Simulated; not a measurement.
Relaxed-ion elastic tensor of Li$_{2}$S (anti-fluorite, Fm-3m) in GPa (Voigt order), PBE in a plane-wave PAW code; density 1.64 g/cm³, 15.48 Å³ per atom.

```
84.2  18.9  18.9   0.0   0.0   0.0
18.9  84.2  18.9   0.0   0.0   0.0
18.9  18.9  84.2   0.0   0.0   0.0
 0.0   0.0   0.0  33.4   0.0   0.0
 0.0   0.0   0.0   0.0  33.4   0.0
 0.0   0.0   0.0   0.0   0.0  33.4
```

### Question
Is the crystal mechanically stable?

### Answer
Yes: the smallest eigenvalue of C is 33.4 GPa.

### Question
Work out the Voigt, Reuss and Hill averages.

### Answer
K_V = 40.7, K_R = 40.7, K_H = 40.7; G_V = 33.1, G_R = 33.1, G_H = 33.1 GPa.

### Question
Give Young's modulus, Poisson's ratio, Pugh's ratio and the universal anisotropy index.

### Answer
E = 9KG/(3K + G) = 78.1 GPa; ν = 0.18; K/G = 1.23 (brittle by the Pugh limit of 1.75); A_U = 5G_V/G_R + K_V/K_R − 6 = 0.00.

### Question
Estimate the sound speeds and the Debye temperature.

### Answer
v_l = √((K + 4G/3)/ρ) = 7180 m/s, v_t = √(G/ρ) = 4490 m/s, mean 4940 m/s; Θ = (h/k)(3n/4πV)^(1/3) v_m = 591 K.

### Question
Give the Zener ratio and Young's modulus along [100], [110] and [111].

### Answer
A = 2C44/(C11 − C12) = 1.02; 1/E = S11 − 2(S11 − S12 − S44/2)Γ with Γ = 0, 1/4, 1/3 gives 77.3, 78.3, 78.6 GPa.

### Question
Solve the Christoffel equation for the three sound speeds along [100], [110], [111].

### Answer
Eigenvalues of C_ijkl n_j n_l equal ρv². In km/s, slowest first: [100] 4.51, 4.51, 7.16; [110] 4.46, 4.51, 7.19; [111] 4.47, 4.47, 7.20.

Symmetry was held in the PBE relaxation; phonons on a q-mesh show no instability.

Potentials: the later of the program's two PAW sets.
